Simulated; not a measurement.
An input:

Input:
```yaml
crystal:
  lattice:
    - [3.2099173313, 0.0, 0.0]
    - [-1.6049586656, 2.7798699529, 0.0]
    - [0.0, 0.0, 5.1406119201]
  atoms:
    - { symbol: Mg, position: [0.3333333333, 0.6666666667, 0.25] }
    - { symbol: Mg, position: [0.6666666667, 0.3333333333, 0.75] }
kpoints:
  mp_grid: { grid: [15, 15, 8] }
  band_path:
    path:
      - [[0.0, 0.0, 0.0], [0.5, 0.0, 0.0], [0.3333333333, 0.3333333333, 0.0], [0.0, 0.0, 0.0], [0.0, 0.0, 0.5], [0.5, 0.0, 0.5], [0.3333333333, 0.3333333333, 0.5], [0.0, 0.0, 0.5]]  # Γ-M-K-Γ-A-L-H-A
      - [[0.5, 0.0, 0.5], [0.5, 0.0, 0.0]]  # L-M
      - [[0.3333333333, 0.3333333333, 0.5], [0.3333333333, 0.3333333333, 0.0]]  # H-K
    npoints: 12
basis: { xc_grid: 2 }
hamiltonian:
  xc: pbe
  pseudopotentials: { kind: paw }
scf:
  n_extra_bands: 8
  convergence: { dr2_threshold: 0.0000000001 }
  occupations: { method: gaussian, width: 0.1 }
checkpoint: { write: metal.run }
output:
  forces: true
  stress: true
  eigenvalues: true
  cutoff_correction: 700 eV
  dos:
    e_range: [-15.0, 12.0]
    de: 0.05
    nscf_kmesh: { grid: [22, 22, 12] }
    projected: { site_lists: { cell: [Mg] } }
```

### Question
How many symmetry operations and irreducible k-points will the run report?

### Answer
24 operations, 135 of 1800 k-points.

### Question
With a cutoff of 420 eV, how many plane waves at Γ?

### Answer
905.

It took roughly 13 core-seconds on shared server cores.

Space group P6_3/mmc (hcp (Mg type)). The cell was relaxed with PBE under the symmetry of its start.

Potentials: the later of the program's two PAW sets.

The program is a plane-wave DFT code.
